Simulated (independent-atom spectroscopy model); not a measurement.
Model calculation of the refractive index n = 1 − δ + i β from Henke atomic scattering factors, independent atoms; the tables cover 30 eV to 30 keV.

The intended calculation: SmAs₂Pd₃, density 9.493 g/cm³, photon energy 2293.2 eV.

Problem. This was typed. What does the program do?

```yaml
formula: SmAs2Pd3
density: 9493   # g/cm3
photon_energy: 2293.2   # eV
```

Solution. It runs and returns δ = 2.885e-01, β = 6.495e-02. The density was typed in kg/m³, 1000 times too large, and δ and β scale with it. The sound input gives δ = 2.885e-04 and β = 6.495e-05.
